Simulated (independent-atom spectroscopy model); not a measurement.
**X-ray reflectivity of AlAs / Si₃N₄ / SiO₂ / Si**

Calculated: specular X-ray reflectivity by Parratt recursion with Névot-Croce roughness and Henke factors; no beam divergence or background; θ is the grazing angle of incidence, not 2θ. Photon energy 10000 eV; layers from the top.

| layer | density (g/cm³) | thickness (nm) | roughness of its top (nm) |
| --- | --- | --- | --- |
| AlAs | 3.54 | 1.63 | 0.54 |
| Si₃N₄ | 2.83 | 22.9 | 0.54 |
| SiO₂ | 2.05 | 1.66 | 0.52 |
| Si | 2.33 | substrate | 0.48 |

```
θ (°)  log₁₀ R
 0.08    -0.01
 0.11    -0.01
 0.14    -0.01
 0.17    -0.02
  0.2    -0.24
 0.23    -1.03
 0.26    -1.49
 0.29    -1.46
 0.32    -1.78
 0.35    -2.29
 0.38    -2.28
 0.41    -2.21
 0.44    -2.41
 0.47    -2.85
  0.5    -2.94
 0.53    -2.75
 0.56    -2.81
 0.59    -3.15
 0.62    -3.51
 0.65    -3.29
 0.68    -3.18
 0.71    -3.35
 0.74    -3.79
 0.77    -3.87
  0.8    -3.60
 0.83    -3.59
 0.86    -3.87
 0.89    -4.32
 0.92    -4.12
 0.95    -3.91
 0.98    -4.00
 1.01    -4.40
 1.04    -4.69
 1.07    -4.37
  1.1    -4.25
 1.13    -4.44
 1.16    -4.91
 1.19    -4.95
 1.22    -4.64
 1.25    -4.62
 1.28    -4.91
 1.31    -5.37
 1.34    -5.18
 1.37    -4.96
  1.4    -5.03
 1.43    -5.39
 1.46    -5.73
 1.49    -5.44
 1.52    -5.31
 1.55    -5.47
```

The reflectivity stays below one half from 0.23° on. Away from its ends the grid shows 10 minima deeper than 0.02 in log₁₀ R, and log₁₀ R is -5.5 at 1.55°.
